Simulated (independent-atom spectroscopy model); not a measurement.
## X-ray reflectivity of SrTiO₃ / ZnSe / SiC / InSb / GaN

Calculated: specular X-ray reflectivity by Parratt recursion with Névot-Croce roughness and Henke factors; no beam divergence or background; θ is the grazing angle of incidence, not 2θ. Photon energy 8047.8 eV; layers from the top.

| layer | density (g/cm³) | thickness (nm) | roughness of its top (nm) |
| --- | --- | --- | --- |
| SrTiO₃ | 4.55 | 4.12 | 0.59 |
| ZnSe | 4.95 | 3.41 | 0.34 |
| SiC | 2.82 | 25.8 | 0.95 |
| InSb | 5.71 | 4.01 | 0.52 |
| GaN | 6.15 | substrate | 0.25 |

(θ (°), log₁₀ R): (0.080, -0.01), (0.110, -0.02), (0.140, -0.02), (0.170, -0.03), (0.200, -0.04), (0.230, -0.05), (0.260, -0.20), (0.290, -0.12), (0.320, -0.66), (0.350, -0.52), (0.380, -0.86), (0.410, -1.57), (0.440, -1.51), (0.470, -1.46), (0.500, -1.74), (0.530, -2.35), (0.560, -2.51), (0.590, -2.28), (0.620, -2.46), (0.650, -3.39), (0.680, -3.02), (0.710, -2.56), (0.740, -2.72), (0.770, -3.58), (0.800, -3.07), (0.830, -2.66), (0.860, -2.76), (0.890, -3.44), (0.920, -3.49), (0.950, -2.95), (0.980, -2.97), (1.010, -3.54), (1.040, -4.29), (1.070, -3.41), (1.100, -3.34), (1.130, -3.84), (1.160, -5.21), (1.190, -3.85), (1.220, -3.72), (1.250, -4.16), (1.280, -5.23), (1.310, -4.18), (1.340, -4.00), (1.370, -4.27), (1.400, -4.86), (1.430, -4.58), (1.460, -4.34), (1.490, -4.42), (1.520, -4.71), (1.550, -5.01), (1.580, -4.89), (1.610, -4.71), (1.640, -4.75), (1.670, -5.17), (1.700, -5.70), (1.730, -5.01), (1.760, -4.83), (1.790, -5.15), (1.820, -6.80), (1.850, -5.23)

The reflectivity stays below one half from 0.32° on. Away from its ends the grid shows 14 minima deeper than 0.02 in log₁₀ R, and log₁₀ R is -5.2 at 1.85°. Above the critical angle this step would barely resolve the fastest fringes.
